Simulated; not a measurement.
# YSi$_{2}$Ru$_{2}$: computed property card

YSi2Ru2:
```xyz
5
Lattice="-2.0893 2.0893 4.7961 2.0893 -2.0893 4.7961 2.0893 2.0893 -4.7961" Properties=species:S:1:pos:R:3 pbc="T T T"
Y      0.0000     0.0000     0.0000
Si     0.0000     0.0000     3.5319
Si     0.0000     0.0000     6.0604
Ru     2.0893     0.0000     2.3981
Ru     0.0000     2.0893     2.3981
```

Space group I4/mmm (No. 139); conventional cell a = b = 4.1786 Å, c = 9.5923 Å, α = β = γ = 90.00°.

Method: PBE (plane waves, PAW). Structure relaxed to zero pressure with the same functional. Other levels are named where they apply.

**Cell and energy**

| Property | Result |
|---|---|
| Volume per atom | 16.75 Å³ |
| Density | 6.88 g/cm³ |
| Formation energy from the elements (no fitted shifts) | -902 meV/atom |

**Electronic structure**

| Property | Result |
|---|---|
| Electronic character | metallic (no gap) |
| Density of states at the Fermi level | 0.47 states/eV per atom (mean over ±0.08 eV) |
| Gap with spin–orbit coupling | none (metallic) |

**Mechanics**

| Quantity | Result |
|---|---|
| Bulk modulus (Birch–Murnaghan fit) | 148 GPa |
| Pressure derivative B′ | 5.1 |

**Phonons**

| Quantity | Value |
|---|---|
| Highest zone-centre frequency | 387 cm⁻¹ |
| Zone-centre stability | no imaginary mode at Γ |

**Charges**

| Item | Value |
|---|---|
| Bader charges | Y +1.72, Si +0.16, Ru -1.02 e |

The workflow started from a Materials Project entry (that database holds measured and hypothetical structures alike); the Crystallography Open Database files this formula in space group No. 139, but the cells were not matched. Whether it is the stable phase at ambient conditions was not checked. Symmetry was held in the PBE relaxation. The run is not spin-polarised. As this level gives no gap, phonon frequencies hold no LO–TO term and depend on the k-mesh and smearing (Fermi–Dirac, 0.1 eV here). The references are the lowest solids computed at this level, not always the standard phases. Spin–orbit coupling is left out wherever it is not named.

Potentials: the later of the program's two PAW sets.
